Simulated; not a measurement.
Starting cell, VN (rock salt):

```
CELL_PARAMETERS angstrom
      0.00000     2.05840     2.05840
      2.05840     0.00000     2.05840
      2.05840     2.05840     0.00000
ATOMIC_POSITIONS crystal
  N  0.00000 0.00000 0.00000
  V  0.50000 0.50000 0.50000
```

In this cell atom 2 (V, nearest neighbour N at 2.058 Å; its periodic images, 2.9 Å or more away, move with it) is moved by s along Cartesian [111], unit vector (0.577, 0.577, 0.577); all other atoms and the cell stay fixed.

Method: PBE (plane waves to 420 eV, PAW, scalar-relativistic). k mesh 16×16×16 (Γ-centred), Fermi-Dirac smearing 0.05 eV. Energies are smeared free energies. With partly filled bands, energies and forces of such displacements shift with the k mesh and the smearing. VN is run without spin polarisation. VN was relaxed with its symmetry unable to fall. ΔE is measured from the undisplaced structure.

Successive frames, forces in eV/Å:

```tsv
frame	ΔE (eV/cell)	F on N1	F on V2
s = 0.082 Å	0.017	(0.257, 0.257, 0.257)	(-0.257, -0.257, -0.257)
s = 0.000 Å	0.000	(0.000, 0.000, 0.000)	(0.000, 0.000, 0.000)
s = -0.082 Å	0.017	(-0.257, -0.257, -0.257)	(0.257, 0.257, 0.257)
s = -0.164 Å	0.079	(-0.635, -0.635, -0.635)	(0.635, 0.635, 0.635)
```

Task: What are the energy and the forces in the next frame, s = -0.246 Å?

Result: ΔE (eV/cell) = 0.198.

```
atom      Fx      Fy      Fz
----  ------  ------  ------
N1    -1.023  -1.023  -1.023
V2     1.023   1.023   1.023
```

(For displaced atoms, the force is minus the slope of the energy, and its curvature is a force constant, which sets phonon frequencies.)
